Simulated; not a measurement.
In r²SCAN in a plane-wave PAW code, MgSe in the zinc blende structure (F-43m) relaxes to a = 5.947 Å. Se has 4 nearest neighbours from 2.58 Å (tetrahedral); Mg has 4 nearest neighbours from 2.58 Å (tetrahedral). Its formation energy from the elements is -1.47 eV/atom, with no fitted shifts.

The Kohn–Sham gap is 3.33 eV (direct). The valence maximum lies at Γ and the conduction minimum at Γ. The screened hybrid HSE06 puts the gap at 3.62 eV. Gap from r²SCAN with spin–orbit coupling: 3.21 eV. Electrons at the band edge weigh 0.21 mₑ (isotropic).

An equation-of-state fit gives a bulk modulus of 49.6 GPa. Bader charges are Se -1.65, Mg +1.65 e.

A made-up cell: these elements were put on the sites of a structure type; the Crystallography Open Database copy checked does not list it. COD files the formula under space group No. 225, so this cell is another polymorph or a model. Its standing as an ambient phase is unchecked. The cell was relaxed with r²SCAN under the symmetry of its start; whether a distortion lowers the energy is not shown. The references are the lowest solids computed at this level, not always the standard phases. Scalar-relativistic: spin–orbit coupling is off unless named, which matters more the heavier the elements.

Potentials: the later of the program's two PAW sets.
